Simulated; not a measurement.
Calculated with an electronic-structure code: H2Cl, relaxation

Run with:

```bash
dft run input.yaml --threads 2 --pin off --max-ram 2560MiB --backend cpu --events-out ev --progress --plain --runs-dir out
```

Input:

```yaml
crystal:
  lattice:
    - [0.0, 2.954991, 2.954991]
    - [2.954991, 0.0, 2.954991]
    - [2.954991, 2.954991, 0.0]
  atoms:
    - { symbol: H, position: [0.25, 0.25, 0.25] }
    - { symbol: H, position: [0.75, 0.75, 0.75] }
    - { symbol: Cl, position: [0.0, 0.0, 0.0] }
  symmetry: { tolerance: 0.0003 }
kpoints:
  mp_grid: { grid: [10, 10, 10], shift: [0, 0, 0] }
magnetization:
  spin_polarized: false
scf:
  occupations: { method: fermi_dirac }
  lower_state_search: "off"
hamiltonian:
  pseudopotentials: { kind: paw }
  xc: pbe
basis:
  ecutwfc: 420
  fft_grid_basis: typed
relax:
  max_steps: 80
  cell: { p_target: 0.0 }
output:
  forces: true
  stress: true
  eigenvalues: true
  bader: true
  populations: true
  elf: true
  write_potential: true
  volumetric_format: npy
  dos:
    e_range: [-12, 8]
    de: 0.05
    projected: { site_lists: { Cl: [Cl], H: [H] } }
checkpoint:
  read: saved_state
```

Origin of the cell: a known structure type with other elements, at an estimated volume, so it need not be a known compound.

The smearing width isn't typed, so it takes its default of 0.1 eV.

The saved state is a converged single point of the same cell.

Steps («new basis» is an SCF on plane waves selected anew at the same cell):

| step | ΔF (meV/atom) | max force component (eV/Å) | P (GPa) | volume (Å³) | SCF iterations | step was |
| --- | --- | --- | --- | --- | --- | --- |
| 1 | 0.0 | 0.000 | -9.47 | 51.61 | 4 | accepted |
| 2 | -147.2 | 0.000 | -10.02 | 44.42 | 6 | accepted |
| 3 | -281.5 | 0.000 | -9.51 | 37.93 | 5 | accepted |
| 4 | -385.1 | 0.000 | -6.96 | 32.11 | 6 | accepted |
| 5 | -431.4 | 0.000 | -0.04 | 26.80 | 6 | accepted |
| 6 | -430.3 | 0.000 | -0.11 | 26.80 | 6 | new basis |
| 7 | -430.3 | 0.000 | 0.00 | 26.75 | 6 | accepted |
| 8 | -430.3 | 0.000 | 0.00 | 26.75 | 8 | new basis |

Step 1, with forces in eV/Å:

```xyz
3
Lattice="0.000 2.955 2.955 2.955 0.000 2.955 2.955 2.955 0.000" Properties=species:S:1:pos:R:3:forces:R:3 pbc="T T T" step=1
H     1.477    1.477    1.477    0.000    0.000    0.000
H     4.432    4.432    4.432    0.000    0.000    0.000
Cl    0.000    0.000    0.000    0.000    0.000    0.000
```

Step 2, with forces in eV/Å:

```xyz
3
Lattice="0.000 2.811 2.811 2.811 0.000 2.811 2.811 2.811 0.000" Properties=species:S:1:pos:R:3:forces:R:3 pbc="T T T" step=2
H     1.405    1.405    1.405    0.000    0.000    0.000
H     4.216    4.216    4.216    0.000    0.000    0.000
Cl    0.000    0.000    0.000    0.000    0.000    0.000
```

Step 3, with forces in eV/Å:

```xyz
3
Lattice="0.000 2.667 2.667 2.667 0.000 2.667 2.667 2.667 0.000" Properties=species:S:1:pos:R:3:forces:R:3 pbc="T T T" step=3
H     1.333    1.333    1.333    0.000    0.000    0.000
H     4.000    4.000    4.000    0.000    0.000    0.000
Cl    0.000    0.000    0.000    0.000    0.000    0.000
```

Step 4, with forces in eV/Å:

```xyz
3
Lattice="0.000 2.523 2.523 2.523 0.000 2.523 2.523 2.523 0.000" Properties=species:S:1:pos:R:3:forces:R:3 pbc="T T T" step=4
H     1.261    1.261    1.261    0.000    0.000    0.000
H     3.784    3.784    3.784    0.000    0.000    0.000
Cl    0.000    0.000    0.000    0.000    0.000    0.000
```

Step 6, with forces in eV/Å:

```xyz
3
Lattice="0.000 2.375 2.375 2.375 0.000 2.375 2.375 2.375 0.000" Properties=species:S:1:pos:R:3:forces:R:3 pbc="T T T" step=6
H     1.188    1.188    1.188    0.000    0.000    0.000
H     3.563    3.563    3.563    0.000    0.000    0.000
Cl    0.000    0.000    0.000    0.000    0.000    0.000
```

Step 8, with forces in eV/Å:

```xyz
3
Lattice="0.000 2.374 2.374 2.374 0.000 2.374 2.374 2.374 0.000" Properties=species:S:1:pos:R:3:forces:R:3 pbc="T T T" step=8
H     1.187    1.187    1.187    0.000    0.000    0.000
H     3.560    3.560    3.560    0.000    0.000    0.000
Cl    0.000    0.000    0.000    0.000    0.000    0.000
```

| Quantity | Value |
| --- | --- |
| Free energy lowered by | 430.3 meV/atom |
| Volume change | -48.17 % |
| Final pressure | 0.00 GPa |
| Relaxation steps listed | 8 |
| Formation energy (elements under the same functional, gases as molecules, uncorrected) | 0.941 eV/atom |

Caveats: no moments, though an odd count or open d shells may carry them; the relaxation held the start's symmetry, so the end may be a saddle point.

Time: 12 s on 2 threads of Arm Neoverse V1, with other jobs on the host, peak memory 0.32 GiB, from a saved density.
